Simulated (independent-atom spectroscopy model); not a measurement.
Calculated for a thin film: kinematic factor at the mean atomic weight, Rutherford cross section in the laboratory frame with L'Ecuyer screening, area = atoms × cross section. Energy loss, isotope splitting and nuclear resonances are left out, resolution is ideal, and atoms about as light as the ion give no peak. Conditions: 2 MeV ⁴He ions, scattering angle 160°.

Question: Which composition gives this spectrum?

```
energy (keV)  relative intensity
         742                19.1
        1356                33.1
        1507                69.4
        1796               100.0
```

In this model the signal per atom, relative to the largest, is 0.0159 for the peak at 742, 0.110 for the peak at 1356, 0.174 for the peak at 1507, 1.00 for the peak at 1796.

A. CaNd₃Mn₄O₁₂
B. CaNdMn₂O₆
C. Ca₃NdMn₄O₁₂
D. Ca₃NdMn₂O₈

Answer: C. Assignments: 742 O, 1356 Ca, 1507 Mn, 1796 Nd. Intensity over signal per atom gives O 19.1/0.0159 ≈ 1200, Ca 33.1/0.110 ≈ 300, Mn 69.4/0.174 ≈ 400, Nd 100.0/1.00 ≈ 100, in the ratio 12 : 3 : 4 : 1.
